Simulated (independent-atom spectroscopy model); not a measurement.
## Ion backscattering of CaMn₂P₄O₁₄

Material: CaMn₂P₄O₁₄, density 2.621 g/cm³ (from a DFT-relaxed cell). Calculated for a thin film: kinematic factor at the mean atomic weight, Rutherford cross section in the laboratory frame with L'Ecuyer screening, area = atoms × cross section. Energy loss, isotope splitting and nuclear resonances are left out, resolution is ideal, and atoms about as light as the ion give no peak.

Conditions: 1.5 MeV ⁴He ions, scattering angle 160°.

| energy (keV) | assignment | relative intensity | kinematic factor | cross section (b/sr) |
| --- | --- | --- | --- | --- |
| 556 | O | 64.3 | 0.3708 | 0.139 |
| 906 | P | 70.6 | 0.6040 | 0.532 |
| 1017 | Ca | 31.8 | 0.6779 | 0.958 |
| 1130 | Mn | 100.0 | 0.7534 | 1.51 |
